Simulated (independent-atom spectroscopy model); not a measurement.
Ce₅AgSn₃: ion backscattering

Material: Ce₅AgSn₃, density 7.471 g/cm³ (from a DFT-relaxed cell). Simulated ion backscattering from a thin film (Rutherford cross sections with L'Ecuyer screening, mean atomic weights, no energy loss or resonances); ideal resolution, and atoms about as light as the ion give no peak.

Conditions: 2.3 MeV ⁴He ions, scattering angle 165°.

```
energy (keV)  assignment  relative intensity  kinematic factor  cross section (b/sr)
        1988          Ag                13.1            0.8642                  2.22
        2014          Sn                44.6            0.8758                  2.51
        2056          Ce               100.0            0.8937                  3.37
```

**Question.** How do the shares of the listed intensity compare with the atomic fractions?

**Answer.** Ce: 63.4 % of the intensity, 55.6 % of the atoms; Sn: 28.3 % of the intensity, 33.3 % of the atoms; Ag: 8.3 % of the intensity, 11.1 % of the atoms. The Rutherford cross section grows roughly as Z².
